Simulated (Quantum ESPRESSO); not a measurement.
```yaml
crystal:
  lattice:
    - [4.43691, 0.00000, 0.00000]
    - [0.00000, 4.43691, 0.00000]
    - [0.00000, 0.00000, 4.57136]
  atoms:
    - { symbol: K, position: [0.50000, 0.50000, 0.50000] }
    - { symbol: Ca, position: [0.00000, 0.00000, 0.00000] }
    - { symbol: F, position: [0.00000, 0.50000, 0.00000] }
    - { symbol: F, position: [0.50000, 0.00000, 0.00000] }
    - { symbol: F, position: [0.00000, 0.00000, 0.50000] }
```
The cell was made here from a computed Materials Project entry: strained by +2 % along the cube axis and by -1 % across it, atoms relaxed (PBE without dispersion, pw.x of a modified build of Quantum ESPRESSO, symmetry kept). The parent is KCaF3 in Pm-3m; whether this form has been observed was not checked. Stability against distortions was not tested.

A lattice sum over point charges, one formal value an element (K +1, Ca +2, F -1), with no Sternheimer factor, costs far less than a self-consistent run. Taken along the main axis of each site's self-consistent tensor, it gives:

```csv
site,"V along that axis, point charges (a.u.)"
Ca (atom 2),0.005
F2 (atom 5),0.063
```

How do the values of a PBE PAW density (pw.x of Quantum ESPRESSO, JTH datasets) with the all-electron reconstruction of Petrilli and co-workers compare?


```
site  Vzz, PAW (a.u.)  PAW over point charges
----  ---------------  ----------------------
Ca              0.154                      33
F2              0.091                     1.4
```
  Cores are frozen. Against all-electron runs on small test molecules, this scheme's |Vzz| missed by −6 to +4 % (−29 % in KF) on F. Ca had no test against all-electron runs. Where η passes 0.9 the sign of Vzz means little.
